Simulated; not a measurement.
RbLiZnS2 in space group I-4m2 (No. 119; Rb on 2a, Li on 2d, Zn on 2c, S on 4e) at seven volumes, the unnamed program at the PBEsol level (PAW), shape and atoms relaxed at each. One row is withheld.

```
V (Å³/atom)  P (GPa)  gap on the k-mesh (eV)
-----------  -------  ----------------------
19.041             ?                       ?
19.669          2.37                    2.72
20.297          1.07                    2.63
20.924          0.00                    2.54
21.552         -0.90                    2.44
22.180         -1.64                    2.34
22.808         -2.28                    2.24
```

Question: Fit the shown pressures and predict the withheld one.

Answer: Third-order Birch–Murnaghan: P = (3/2)B₀(x^(7/2) − x^(5/2))[1 + (3/4)(B′ − 4)(x − 1)] with x = (V₀/V)^(2/3). Least squares on the six rows gives V₀ = 20.924 Å³/atom, B₀ = 32.75 GPa, B′ = 5.03. At V = 19.041, x = 1.0649 and P = 3.92 GPa. The run itself gave 3.92 GPa.

Question: Do the same for the gap.

Answer: A parabola in y = ln(V/V₀) gives E_g = 2.54 + (-3.2)y + (-3)y² eV; at y = -0.0943 that is 2.81 eV. The run gave 2.81 eV.

The first step of the workflow began from a Materials Project structure, measured or hypothetical; the Crystallography Open Database copy checked does not list it. With Li and Zn taken as one species the cell has the higher symmetry I4/mmm, so it may be an ordered model of a mixed-site phase. Its standing as an ambient phase is unchecked. Symmetry was held in the PBEsol relaxation; its stability against distortions is not shown here. Scalar-relativistic: spin–orbit coupling is off unless named, which matters more the heavier the elements.

Potentials: the later of the program's two PAW sets.
